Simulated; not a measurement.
### Question
Each is relaxed and computed with r²SCAN in a plane-wave PAW code. Which is the only one with a gap?
(A) Lu2C, R-3m (Lu on 6c, C on 3b)
(B) Ti2HC, R-3m (Ti on 6c, H on 3a, C on 3b)
(C) NiCl2, R-3m (Ni on 3a, Cl on 6c)
(D) NiGe, CsCl type

### Answer
C, NiCl2, R-3m (Ni on 3a, Cl on 6c). NiCl2: gap 2.27 eV (indirect); Ti2HC: metal; Lu2C: metal; NiGe: metal. Spin orders computed, not proven ground states: NiCl2, R-3m (Ni on 3a, Cl on 6c) ferromagnetic. Constructed cells (a structure type filled with these elements, in neither database checked): NiGe, CsCl type. Standing as an ambient phase not checked: NiCl2, R-3m (Ni on 3a, Cl on 6c); Ti2HC, R-3m (Ti on 6c, H on 3a, C on 3b); Lu2C, R-3m (Lu on 6c, C on 3b). Began spin-polarised and lost the moments: NiGe, CsCl type. Weakly bound layers, chains or molecules computed without a dispersion correction, so cells and soft constants are ill determined: NiCl2, R-3m (Ni on 3a, Cl on 6c). All cells were relaxed under the symmetry of their starts (and spin orders); stability against distortions was not tested throughout. Rows with no word on spin ran without spin polarisation. Scalar-relativistic: spin–orbit coupling is off unless named, which matters more the heavier the elements.

Potentials: the later of the program's two PAW sets.
